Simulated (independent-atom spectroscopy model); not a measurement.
Simulated characterisation of Th₃Si₂

Density 9.796 g/cm³ (from a cell in the Crystallography Open Database); formula mass 752 g/mol; mass fractions Th 92.5 %, Si 7.5 %.

**Electron mean free paths.** Calculated: TPP-2M for λ, Dirac partial waves of free atoms for elastic scattering, and the effective attenuation length L = λ(1 − 0.738 ω), ω being the single-scattering albedo. The TPP-2M gap parameter is set to 0, which shortens the paths if the solid is an insulator. Both formulas are extrapolated above 2 keV.

TPP-2M valence count per formula unit: 20; free-electron plasmon energy 14.7 eV.

```
energy (eV)  inelastic λ (nm)  elastic (nm)  transport (nm)  albedo  attenuation length (nm)
        157             0.686         0.365            1.14   0.377                    0.495
        300             0.973         0.454            2.17   0.310                    0.750
        500              1.36         0.537            2.98   0.313                     1.04
        700              1.72         0.626            3.72   0.316                     1.32
       1400              2.88         0.901            6.74   0.299                     2.24
       1520              3.07         0.942            7.29   0.296                     2.40
       3000              5.25          1.38            15.6   0.252                     4.27
      10000              14.2          2.85            76.2   0.157                     12.5
```

**X-ray optical constants.** Calculated from Henke scattering factors for independent atoms, n = 1 − δ + iβ; rough below about 100 eV and near edges. The attenuation length counts photoabsorption alone, and no critical angle is given where β exceeds 0.3 δ.

| hν (eV) | δ | β | attenuation length (μm) | critical angle (°) |
| --- | --- | --- | --- | --- |
| 277 | 7.304e-03 | 1.704e-03 | 0.209 | 6.92 |
| 503 | 1.822e-03 | 1.656e-03 | 0.118 | – |
| 1110 | 8.109e-04 | 4.624e-04 | 0.192 | – |
| 1240 | 6.906e-04 | 3.407e-04 | 0.234 | – |
| 1253.6 | 6.785e-04 | 3.309e-04 | 0.238 | – |
| 4510.8 | 6.893e-05 | 2.306e-05 | 0.948 | – |
| 5960 | 4.289e-05 | 9.676e-06 | 1.71 | 0.531 |
| 12398.4 | 1.003e-05 | 7.045e-07 | 11.3 | 0.257 |
| 17479.3 | 4.926e-06 | 4.686e-07 | 12.0 | 0.180 |

The total electron density is 2.34 per Å³.

**X-ray fluorescence.** Calculated with the Sherman equation for a thick sample under monochromatic light: primary fluorescence only, ideal detector. Only a fixed set of main lines is modelled (Kα, Kβ; from Sc Lℓ, Lη, Lα, Lβ1-4,6,15, Lγ1-3; from Gd Mα and Mβ, which are rough), and Siegbahn partners within 80 eV are merged at their weighted mean. Lines under 1 keV or 0.3 % are left out.

Conditions: 8.048 keV photons, incidence 30°, take-off 60° from the surface.

| energy (keV) | assignment | relative intensity | depth (μm) |
| --- | --- | --- | --- |
| 1.740 | Si Kα1,2 | 1.8 | 0.33 |
| 2.996 | Th Mα1,2 | 100.0 | 0.73 |
| 3.147 | Th Mβ | 71.2 | 0.78 |

The depth is the 1/e sampling depth of each line in this geometry.

**Photoelectron survey.** Simulated survey. Each area is atoms × Dirac-Hartree-Slater cross section × dipole angular factor (unpolarised light) × TPP-2M mean free path, with flat transmission and tabulated elemental binding energies, so there are no chemical shifts. The TPP-2M gap parameter is set to 0, which shortens the paths if the solid is an insulator. At this photon energy non-dipole terms are ignored and TPP-2M is extrapolated. Listed are full shells bound by more than 14 eV, with kinetic energy above 150 eV and area above 1 % of the strongest (a doublet is listed only if both partners pass the cuts on binding and kinetic energy, and then whole if its stronger partner passes 1 %); Auger lines and the 2s levels of N, O and F are left out, and shallow levels are bands in real solids.

Conditions: photon energy 9251.7 eV, 60° between source and analyser.

```
binding energy (eV)  assignment  relative intensity
               16.6    Th 6p3/2                 1.5
               24.5    Th 6p1/2                0.92
               85.4    Th 5d5/2                 5.6
               92.5    Th 5d3/2                 4.4
              182.0    Th 5p3/2                 8.7
              229.0    Th 5p1/2                 4.9
              290.0       Th 5s                 4.3
              333.1    Th 4f7/2                 4.9
              342.4    Th 4f5/2                 4.0
              675.2    Th 4d5/2                28.7
              712.1    Th 4d3/2                22.6
              966.4    Th 4p3/2                34.9
             1168.0    Th 4p1/2                19.1
             1330.0       Th 4s                14.9
             1839.0       Si 1s                 9.6
             3332.0    Th 3d5/2               100.0
             3491.0    Th 3d3/2                76.5
             4046.0    Th 3p3/2                93.7
             4830.0    Th 3p1/2                42.9
             5182.0       Th 3s                27.9
```
